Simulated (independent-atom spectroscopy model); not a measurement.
Simulated for a thin specimen: atoms × partial cross section (first Born approximation, Dirac-Hartree-Slater continuum), single scattering, no white lines or giant resonances. Listed are K, p, d and f edges from 35 to 3200 eV; where a pair is split by more than 0.35 of the window only the lower edge is given, and overlap of windows is ignored. Conditions: 100 keV beam, collection semi-angle 20 mrad, window 100 eV.

**Question.** Every element of the compound shows at least one peak. Which elements are present, and in what ratio?

```
edge (eV)  relative intensity
       75               100.0
      532                 5.3
      933                 4.8
```

In this model the signal per atom, relative to the largest, is 1.00 for the peak at 75, 0.0527 for the peak at 532.

**Answer.** CuO. Assignments: 75 Cu M2,3, 532 O K, 933 Cu L2,3. Intensity over signal per atom gives Cu 100.0/1.00 ≈ 100, O 5.3/0.0527 ≈ 100, in the ratio 1 : 1.
